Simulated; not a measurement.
## Is this CsTlH₄ stable against decomposition?

The calculation used DFT PBE, scalar-relativistic, plane waves, PAW. Settings: cutoff 420 eV, Γ-centred meshes spaced at most about 0.3 Å⁻¹, and about 0.25 Å⁻¹ or finer for metals (2π included), Gaussian smearing. No spin polarisation.

Formation energies are uncorrected and refer to the elements' standard structures at the same level (H₂ as a molecule).

All energies are static (0 K, no zero-point motion). These runs have no spin–orbit coupling, which can matter for Tl. With hydrogen, zero-point motion can shift formation energies by some tens of meV/atom.

The competitors are the elements and 1 reference phase of this chemical system (from databases or known types: CsH), relaxed at the same level; other known phases may be missing.

The candidate was reached from: perovskite family, Dion-Jacobson layers, n = 1.

```xyz
6
Lattice="4.4373 0.0000 0.0000 0.0000 4.4373 0.0000 0.0000 0.0000 5.3985" Properties=species:S:1:pos:R:3 pbc="T T T"
Cs    2.2186    2.2186    2.6993
Tl    0.0000    0.0000    0.0000
H     0.0000    0.0000    3.1362
H     2.2186    0.0000    0.0000
H     0.0000    2.2186    0.0000
H     0.0000    0.0000    2.2623
```

Q: Where does it stand against these competitors?

A: Not stable. Its formation energy is 0.163 eV/atom. The lowest competing mixture at this composition is this:

```tsv
phase	space group	source	share of atoms	ΔE_f (eV/atom)
Tl	-	element	0.1667	-0.0014
H₂ gas	-	element	0.5000	0.000
CsH	Fm-3m (No. 225)	textbook type	0.3333	-0.161
```

The lowest database cell of Tl (-0.0014) lies slightly below the reference, hence the non-zero entry.

The mixture lies at -0.054 eV/atom, and the candidate lies 0.22 eV/atom above it. The candidate matches no cell in the subsets of the Crystallography Open Database and the Materials Project at hand. Such a cell could exist only far from equilibrium. It holds H–H pairs (shortest 0.87 Å).
